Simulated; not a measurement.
Here is the system:

SiO2:
Space group P4₂/mnm (No. 136); a = b = 4.180 Å, c = 2.662 Å, α = β = γ = 90.00°

```
atom  site  symmetry       x       y       z
----  ----  --------  ------  ------  ------
Si      2a      m.mm  0.0000  0.0000  0.0000
O       4f      m.2m  0.3063  0.3063  0.0000
```

This is the HSE06-relaxed structure.

Question: All from HSE06 in a plane-wave PAW code, unless another level is named. Estimate the band gap.

Answer: 7.77 eV (direct).

Question: Give the valence-band maximum.

Answer: at Γ.

Space group P4_2/mnm (rutile). This is a known high-pressure phase of the composition, computed here at zero pressure and temperature. Symmetry was held in the HSE06 relaxation; its stability against distortions is not shown here. The hybrid was solved on a coarse mesh, the path and, where they were found, the r²SCAN edge points; its band edges are the extreme levels among these.

Potentials: the later of the program's two PAW sets.
